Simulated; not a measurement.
A run. Input:

Input:
```yaml
crystal:
  lattice:
    - [-4.6978113839, 4.6978113839, 4.6978113839]
    - [4.6978113839, -4.6978113839, 4.6978113839]
    - [4.6978113839, 4.6978113839, -4.6978113839]
  atoms:
    - { symbol: Hg, position: [0.9337214871, 0.1837214871, 0.75] }
    - { symbol: Hg, position: [0.5662785129, 0.3162785129, 0.25] }
    - { symbol: Hg, position: [0.75, 0.9337214871, 0.1837214871] }
    - { symbol: Hg, position: [0.25, 0.5662785129, 0.3162785129] }
    - { symbol: Hg, position: [0.1837214871, 0.75, 0.9337214871] }
    - { symbol: Hg, position: [0.3162785129, 0.25, 0.5662785129] }
    - { symbol: Te, position: [0.5, 0.0, 0.9385319694] }
    - { symbol: Te, position: [0.5614680306, 0.5614680306, 0.5614680306] }
    - { symbol: Te, position: [0.0, 0.9385319694, 0.5] }
    - { symbol: Te, position: [0.9385319694, 0.5, 0.0] }
    - { symbol: Br, position: [0.5, 0.0, 0.4681705507] }
    - { symbol: Br, position: [0.0318294493, 0.0318294493, 0.0318294493] }
    - { symbol: Br, position: [0.0, 0.4681705507, 0.5] }
    - { symbol: Br, position: [0.4681705507, 0.5, 0.0] }
kpoints:
  mp_grid: { grid: [4, 4, 4] }
basis: { xc_grid: 2 }
hamiltonian:
  xc: lda
  pseudopotentials: { kind: paw }
scf:
  occupations: { method: gaussian, width: 0.01 }
relax:
  f_tol: 0.002
  max_steps: 60
  cell: { stress_tol: 0.008 }
output: { eigenvalues: true }
```

Output (shortened):

```
Pseudopotential: Hg, paw, valence charge 20
Pseudopotential: Te, paw, valence charge 16
Pseudopotential: Br, paw, valence charge 7
Functional definition: SPW92
Crystal: 14 atoms, lattice volume = 414.712 Å³
Basis set: ecut = 420 eV, 8151 PW (Γ), exchange–correlation on 120×120×120 points (8 copies of the dense FFT grid, shifted against one another)
Bands: 128, of which v1, the nominal top of the filled ones, is band 106 counted from 1 (105 counted from 0)
Symmetry: 12 space group operations
Space group: I213 (ITA 199), of the structure as read, at distance tolerance 7.5e-5 Å
k-points: 8 of 64 (time reversal used)
SCF 1 converged in 7 iterations: F = -119222.843135 eV  dr2 = 2.58e-8
relax step   1: F+E_penalty+E_count = -119222.84313542 eV  Δ(F+E_penalty+E_count) = +0.000e0 eV  max|allowed force component| = 8.584e-3 eV/Å  Δτ_max = 0.0000 Å  P = +0.014 GPa  Ω = 414.712 Å³  (7 SCF iters, dr2 threshold 1.00e-7 eV, accepted)
Crystal: 14 atoms, lattice volume = 415.094 Å³
SCF 2 converged in 6 iterations: F = -119222.843369 eV  dr2 = 2.48e-10
relax step   2: F+E_penalty+E_count = -119222.84336940 eV  Δ(F+E_penalty+E_count) = -2.340e-4 eV  max|allowed force component| = 6.981e-3 eV/Å  Δτ_max = 0.0071 Å  P = -0.005 GPa  Ω = 415.094 Å³  energy of the carried Pulay correction = -7.992e-5 eV  (6 SCF …
Crystal: 14 atoms, lattice volume = 414.819 Å³
SCF 3 converged in 6 iterations: F = -119222.843690 eV  dr2 = 1.27e-9
relax step   3: F+E_penalty+E_count = -119222.84369018 eV  Δ(F+E_penalty+E_count) = -3.208e-4 eV  max|allowed force component| = 6.406e-3 eV/Å  Δτ_max = 0.0062 Å  P = -0.005 GPa  Ω = 414.819 Å³  energy of the carried Pulay correction = -2.240e-5 eV  (6 SCF …
Crystal: 14 atoms, lattice volume = 413.943 Å³
SCF 4 converged in 7 iterations: F = -119222.844152 eV  dr2 = 8.63e-10
relax step   4: F+E_penalty+E_count = -119222.84415242 eV  Δ(F+E_penalty+E_count) = -4.622e-4 eV  max|allowed force component| = 7.369e-4 eV/Å  Δτ_max = 0.0125 Å  P = -0.001 GPa  Ω = 413.943 Å³  energy of the carried Pulay correction = +1.612e-4 eV  (7 SCF …
Crystal: 14 atoms, lattice volume = 413.943 Å³
SCF 5 converged in 6 iterations: F = -119222.843949 eV  dr2 = 3.03e-13
relax step   5: F+E_penalty+E_count = -119222.84394923 eV  Δ(F+E_penalty+E_count) = +2.032e-4 eV  max|allowed force component| = 7.342e-4 eV/Å  Δτ_max = 0.0000 Å  P = -0.001 GPa  Ω = 413.943 Å³  stress off target by 9.96e-4 GPa  SCF on the basis re-selected …
SCF converged after 6 iterations
Stability not checked: this state was not tested for a lower state beside it, because too few of the mixer's solves of this state at the end of the SCF gave a …
Free energy (F): -119222.843949 eV
Harris-Foulkes:  -119222.843949 eV  (|F-HF|=1.46e-11)
Internal energy: -119222.843949 eV  (E = F + TS)
E sigma→0 (E₀):  -119222.843949 eV
Fermi energy:    8.211790 eV
--- Per-component energies (eV) ---
  E_band       = -4115.105054
  E_kinetic    = 4888.014090
  E_local      = -27104.148516  (includes V_loc(G=0)·N_el)
  E_nonlocal   = -446.761009
  E_hartree    = 12610.829994
  E_xc         = -2851.707045
  E_vxc        = -2407.959192  (∫ρ·V_xc dr)
  E_paw        = -84615.620451  (= ΣΔE_a)
  E_vpaw       = -4265.914700  (= ΣTr[D̂ρ^β])
  E_aug_tail   = 0.004224  (compensation charges beyond the density's cutoff)
  E_ewald      = -21710.452483
  E_core_change = 6.997246  (= ΣΔE_core)
  E_smearing   =  0.000000  (= −TS)
  E_closure    =  0.000000  (closes the sum)
  Σ components = -119222.843949   (vs F -119222.843949, Δ=0.00e0)
--- Forces (eV/Å), atoms counted from 1 ---
  atom   1  Hg     0.00000000     0.00000000    -0.00056090
  atom   2  Hg     0.00000000     0.00000000     0.00056090
  atom   3  Hg    -0.00056090     0.00000000     0.00000000
  atom   4  Hg     0.00056090     0.00000000     0.00000000
  atom   5  Hg     0.00000000    -0.00056090     0.00000000
  atom   6  Hg     0.00000000     0.00056090     0.00000000
  atom   7  Te    -0.00073416    -0.00073416     0.00073416
  atom   8  Te     0.00073416     0.00073416     0.00073416
  atom   9  Te    -0.00073416     0.00073416    -0.00073416
  atom  10  Te     0.00073416    -0.00073416    -0.00073416
  atom  11  Br     0.00007974     0.00007974    -0.00007974
  atom  12  Br    -0.00007974    -0.00007974    -0.00007974
  atom  13  Br     0.00007974    -0.00007974     0.00007974
  atom  14  Br    -0.00007974     0.00007974     0.00007974
  max |Σ_I F_I| component: 3.89e-17 eV/Å
--- Stress (GPa, compression-positive) ---
       -0.000996       0.000000       0.000000
        0.000000      -0.000996       0.000000
        0.000000       0.000000      -0.000996
  P = ⅓ Tr σ = -0.0010 GPa (-0.010 kbar)
--- Band table (eV; the first three rows and the last of 8) ---
  k-point 0: bands = ["-106.5918", "-106.5918", "-106.5918", "-106.5918", "-106.5918", "-106.5918", "-55.0205", "-55.0205", "-55.0205", "-55.0197", "-55.0197", "-55.0197", "-54.8519", "-54.8517", "-54.8517", "-54.8517", "-54.8516", "-54.8516", "-54.8171", …
  k-point 1: bands = ["-106.5918", "-106.5918", "-106.5918", "-106.5918", "-106.5918", "-106.5918", "-55.0206", "-55.0205", "-55.0203", "-55.0198", "-55.0197", "-55.0197", "-54.8519", "-54.8517", "-54.8517", "-54.8516", "-54.8516", "-54.8516", "-54.8171", …
  k-point 2: bands = ["-106.5918", "-106.5918", "-106.5918", "-106.5918", "-106.5918", "-106.5918", "-55.0207", "-55.0205", "-55.0201", "-55.0199", "-55.0197", "-55.0197", "-54.8518", "-54.8518", "-54.8517", "-54.8516", "-54.8516", "-54.8516", "-54.8171", …
  k-point 7: bands = ["-106.5918", "-106.5918", "-106.5918", "-106.5918", "-106.5918", "-106.5918", "-55.0209", "-55.0201", "-55.0201", "-55.0201", "-55.0197", "-55.0197", "-54.8518", "-54.8518", "-54.8518", "-54.8516", "-54.8516", "-54.8516", "-54.8171", …
--- Relaxed structure (4 steps of the walk, 4 accepted, 1 SCFs on fresh bases) ---
  F+E_penalty+E_count = -119222.84394923 eV   max|allowed force component| = 7.342e-4 eV/Å   (the final SCF, on the basis selected at the relaxed cell)
  cell:  # Å, volume = 413.9434 Å³
    - [-4.694906878297408, 4.694906878297408, 4.694906878297408]
    - [4.694906878297408, -4.694906878297408, 4.694906878297408]
    - [4.694906878297408, 4.694906878297408, -4.694906878297408]
  atoms:
    - { symbol: Hg, position: [0.9345201354874976, 0.18452013548749754, 0.7500000000000001] }
    - { symbol: Hg, position: [0.5654798645125024, 0.31547986451250243, 0.25] }
    - { symbol: Hg, position: [0.7500000000000001, 0.9345201354874977, 0.1845201354874976] }
    - { symbol: Hg, position: [0.24999999999999994, 0.5654798645125023, 0.3154798645125024] }
    - { symbol: Hg, position: [0.18452013548749754, 0.7500000000000001, 0.9345201354874977] }
    - { symbol: Hg, position: [0.3154798645125024, 0.25, 0.5654798645125023] }
    - { symbol: Te, position: [0.5000000000000001, 0.0, 0.9379101091007102] }
    - { symbol: Te, position: [0.5620898908992898, 0.5620898908992898, 0.5620898908992898] }
    - { symbol: Te, position: [0.0, 0.9379101091007102, 0.5000000000000001] }
    - { symbol: Te, position: [0.9379101091007102, 0.5000000000000001, 0.0] }
    - { symbol: Br, position: [0.5, 0.0, 0.46499037471665244] }
    - { symbol: Br, position: [0.035009625283347626, 0.035009625283347626, 0.035009625283347626] }
    - { symbol: Br, position: [0.0, 0.46499037471665244, 0.5] }
    - { symbol: Br, position: [0.46499037471665244, 0.5, 0.0] }
```

Cost: around 4 core-minutes (rough) on shared cores.

Space group I2_13. The first step of the workflow began from a Materials Project structure, measured or hypothetical; the Crystallography Open Database files this formula in space group No. 199, but the cells were not matched. Whether it is the stable phase at ambient conditions was not checked. Symmetry was held in the LDA relaxation; whether a distortion lowers the energy is not shown. Spin–orbit coupling is left out wherever it is not named.

Potentials: the later of the program's two PAW sets.

The program is a plane-wave DFT code.
